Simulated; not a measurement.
W₂CS₂ as a free-standing sheet: computed properties

W2CS2:
```xyz
5
Lattice="3.0481 0.0000 0.0000 -1.5241 2.6397 0.0000 0.0000 0.0000 38.0000" Properties=species:S:1:pos:R:3 pbc="T T F"
S      0.0000     0.0000    16.0487
W      1.5241     0.8799    17.6618
C      0.0000     0.0000    19.0000
W      0.0000     1.7598    20.3382
S      0.0000     0.0000    21.9513
```
Free-standing layer in the xy plane with vacuum along z and no interaction between images.

Method: plane-wave PAW r²SCAN+D4. Lattice and atoms are relaxed at this level; other levels are named.

**Structure**

* **In-plane lattice**: a = 3.048 Å
* **Distance between the outermost nuclei**: 5.90 Å

**Electronic structure**

Electronic character: metallic
Work function: 5.34 eV
Gap with spin–orbit coupling: none

**Phonons**

- Highest zone-centre frequency: 656 cm^-1
- Dynamical stability at Γ: no clearly imaginary mode

**Charges**

* **Bader charges**: S -0.69, W +1.49, C -1.61 e

Space group P-3m1 (M2XT2 MXene (hcp sites)-type). The layer was typed in or built on a layer type; whether it exists free-standing was not checked. The cell was relaxed with r²SCAN+D4 under the symmetry of its start. The run is not spin-polarised. As this level gives no gap, phonon frequencies hold no LO–TO term and depend on the k-mesh and smearing (Fermi–Dirac, 0.1 eV here). Spin–orbit coupling is left out wherever it is not named.

Potentials: the later of the program's two PAW sets.
